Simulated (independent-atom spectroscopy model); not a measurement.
## TiSb₂: ion backscattering

Material: TiSb₂, density 7.531 g/cm³ (from a cell in the Crystallography Open Database). Calculated for a thin film: kinematic factor at the mean atomic weight, Rutherford cross section in the laboratory frame with L'Ecuyer screening, area = atoms × cross section. Energy loss, isotope splitting and nuclear resonances are left out, resolution is ideal, and atoms about as light as the ion give no peak.

Conditions: 1 MeV ⁴He ions, scattering angle 120°.

```csv
energy (keV),assignment,relative intensity,kinematic factor,cross section (b/sr)
778,Ti,9.4,0.7776,4.40
906,Sb,100.0,0.9061,23.5
```
